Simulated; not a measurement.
Monolayer B2C (buckled pentagonal (penta-graphene)-type, P-42_1m in the vacuum cell, 6 atoms) under equal strain ε along x and y, atoms relaxed, DFT-r²SCAN+D4 with PAW potentials. Strained cells keep their 6 atoms and symmetry, so the layer's own buckling can change in height, but ripples longer than the cell or of lower symmetry can't form; words on stability below refer to the unstrained layer.

```
ε (%)  tension xx (N/m)
-----  ----------------
-4                -8.44
-2                -3.94
0                  0.00
2                     ?
4                  6.36
```

Problem. Fit the shown tensions and predict the withheld one.

Solution. A parabola gives σ = 0.01 + 184.9ε + (-655)ε² N/m, whose slope estimates C11 + C12. At ε = 0.02 that is 3.45 N/m. The run itself gave 3.41 N/m.

The layer was typed in or built on a layer type; whether it exists free-standing was not checked. Symmetry was held in the r²SCAN+D4 relaxation; its stability against distortions is not shown here.

Potentials: the later of the program's two PAW sets.
